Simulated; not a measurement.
Ge:
Space group P6₃/mmc (No. 194); a = b = 3.9958 Å, c = 6.5988 Å, α = β = 90.00°, γ = 120.00°

```json
[
 {"atom": "Ge", "site": "4f", "symmetry": "3m.", "x": "0.6667", "y": "0.3333", "z": "0.0630"}
]
```

Relaxed with r²SCAN.

**Question.** Decompose the optical modes at the zone centre into irreducible representations, and say which are infrared and Raman allowed.

**Answer.** Point group 6/mmm: Γ_opt = A1g + B1g + B2u + E1g + E2g + E2u. Infrared: none. Raman: A1g, E1g, E2g.

**Question.** Assign frequencies (DFPT, DFT-r²SCAN with PAW potentials).

**Answer.** E2u 55, B1g 223, B2u 238, E2g 283, E1g 296, A1g 297 cm⁻¹.

Subscripts of B labels follow the axes of the standard setting.

Space group P6_3/mmc. The first step of the workflow began from a Materials Project structure, measured or hypothetical; the Crystallography Open Database copy checked does not list it. It is not the phase usual at ambient conditions (space group No. 227). The r²SCAN relaxation kept the symmetry of its start; of distortions, only those at the zone centre were tested.

Potentials: the later of the program's two PAW sets.
